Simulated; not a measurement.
**AcCl (space group R-3m, from a cell of LaCl)**

Level of theory: DFT, PBE, scalar-relativistic, no spin polarisation; plane waves to 600 eV with PAW datasets, 10×10×10 k-mesh, Gaussian smearing of 0.05 eV; PAW files: the program's generated set soft_2.

```yaml
crystal:
  lattice:
    - [2.10933, 1.21782, 10.70825]
    - [-2.10933, 1.21782, 10.70825]
    - [0.00000, -2.43564, 10.70825]
  atoms:
    - { symbol: Ac, position: [0.21773, 0.21773, 0.21773] }
    - { symbol: Ac, position: [0.78227, 0.78227, 0.78227] }
    - { symbol: Cl, position: [0.39078, 0.39078, 0.39078] }
    - { symbol: Cl, position: [0.60922, 0.60922, 0.60922] }
```

The cell came from substitution into a structure type; whether the compound takes it is for experiment to say.

Path: Γ–T–H2 | H0–L–Γ–S0 | S2–F–Γ, with Γ = (0.000, 0.000, 0.000), T = (0.500, 0.500, 0.500), H2 = (0.825, 0.175, 0.500), H0 = (0.500, -0.175, 0.175), L = (0.500, 0.000, 0.000), S0 = (0.338, -0.338, 0.000), S2 = (0.662, 0.000, 0.338), F = (0.500, 0.000, 0.500) in reciprocal vectors of the calculation's cell.

Bands as a text map, energy in eV from the Fermi level (dashes), each leg drawn with the same width:
```
  3.71 |***     * ***      ********* *********    ***** ***** *
  3.43 |   ***** *** *     ** ***** *    * * *    ********* ** 
  3.14 |        * **  *****  *  * ****    **  ************ * * 
  2.86 |**********    ************  *******   *******   * * ***
  2.57 |********  ****    **      **  *** *  *    **     *    *
  2.29 |    *******   ****        ****   **** ****        **** 
  2.00 |**********   *      **************   *      ***********
  1.71 |        ************        *    ***********       **  
  1.43 |**************    *         **********    *        ****
  1.14 |        *          *      **               **     *  * 
  0.86 |                    ******   *   *           *****  *  
  0.57 |         *                  *                          
  0.29 |          *                *      *               **   
  0.00 |-----------****************--------***************-----
 -0.29 |          *   ****  ********       *  ****  *******    
 -0.57 |         *  **    ***       **   **  *    ***      **  
 -0.86 |*********  *         ******   ***   *        *****   **
 -1.14 |          *                *       *              *    
 -1.43 |         *                  *     *                *   
 -1.71 |        *                    *   *                  *  
 -2.00 |********                      ***                    **
 -2.29 |                                                       
 -2.57 |                                                       
 -2.86 |                                                       
 -3.14 |                                                       
 -3.43 |                                                       
 -3.71 |                                                       
 -4.00 |                                                       
        Γ      T      HH       L       Γ       SS      F      Γ
```

Q: By these bands, is it a metal or an insulator, and if it has a gap, where are the band edges on this path?

A: A metal: bands cross the Fermi level.

A formal count (Ac³⁺, Cl⁻) leaves 2 electrons a formula unit beyond the anions' closed shells. They go into the bands above the anion p states, which fits the metal found.

For elements this heavy, spin–orbit coupling would shift levels and gaps; it isn't included here. The structure is built of weakly bound layers, and this functional has no dispersion term, so their spacing and all that hangs on it (volume, the soft elastic constants, low modes, dielectric constants) are poorly given.

Time and hardware: the PBE single point behind this (4 atoms in its input) took 3.3 min on 2 threads (processor not recorded). The program was a development build.
